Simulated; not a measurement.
TiS$_{2}$:
```
CELL_PARAMETERS angstrom
      3.42638     0.00000     0.00000
     -1.71319     2.96733     0.00000
      0.00000     0.00000     5.96357
ATOMIC_POSITIONS crystal
  Ti 0.00000 0.00000 0.00000
  S  0.33333 0.66667 0.23490
  S  0.66667 0.33333 0.76510
```

Relaxed with r²SCAN. Special points in fractions of this cell's reciprocal vectors: Γ (0.000, 0.000, 0.000); M (0.500, 0.000, 0.000); K (0.333, 0.333, 0.000); A (0.000, 0.000, 0.500); L (0.500, 0.000, 0.500); H (0.333, 0.333, 0.500).

Task: List the band energies nearest the valence-band maximum at these points for r²SCAN in a plane-wave PAW code.

Result: In eV from the valence-band maximum; about four levels below and three above (degenerate sets whole), none deeper than 8.9 eV; points with the same levels are listed once.

```tsv
k	below	above
Γ	-3.01 -3.01 -0.35 0.00 0.00	0.63 0.63 1.21
M	-2.92 -2.86 -2.46 -1.63	0.43 1.68 2.10
K	-4.22 -4.22 -2.62 -2.62 -2.50	1.32 1.95 1.95
A	-2.99 -2.99 -2.21 -0.09 -0.09	0.62 0.62 1.72
L	-2.95 -2.88 -1.49 -1.45	0.22 1.68 2.07
H	-4.02 -2.92 -2.34 -2.34	1.33 1.74 1.74
```

Space group P-3m1 (CdI2 type). Symmetry was held in the r²SCAN relaxation. No spin polarisation was allowed. A crystal of weakly bound layers computed without a dispersion correction: the cell and the soft elastic constants depend strongly on that.

Potentials: the later of the program's two PAW sets.
